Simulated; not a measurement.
C (diamond, Fd-3m) at seven volumes, r²SCAN+D4 (plane waves, PAW), scaled uniformly. One row is withheld.

```
V (Å³/atom)  P (GPa)  gap on the k-mesh (eV)
-----------  -------  ----------------------
5.109          50.94                    4.61
5.277          31.53                    4.53
5.446              ?                       ?
5.614           0.02                    4.39
5.782         -12.72                    4.32
5.951         -23.80                    4.25
6.119         -33.43                    4.19
```

Task: Fit the shown pressures and predict the withheld one.

Result: P = (3/2)B₀(x^(7/2) − x^(5/2))[1 + (3/4)(B′ − 4)(x − 1)] with x = (V₀/V)^(2/3). Least squares on the six rows gives V₀ = 5.614 Å³/atom, B₀ = 455 GPa, B′ = 3.67. At V = 5.446, x = 1.0205 and P = 14.62 GPa. The run itself gave 14.68 GPa.

Task: Do the same for the gap.

Result: A parabola in y = ln(V/V₀) gives E_g = 4.39 + (-2.3)y + (0)y² eV; at y = -0.0304 that is 4.46 eV. The run gave 4.46 eV.

Symmetry was held in the r²SCAN+D4 relaxation.

Potentials: the later of the program's two PAW sets.
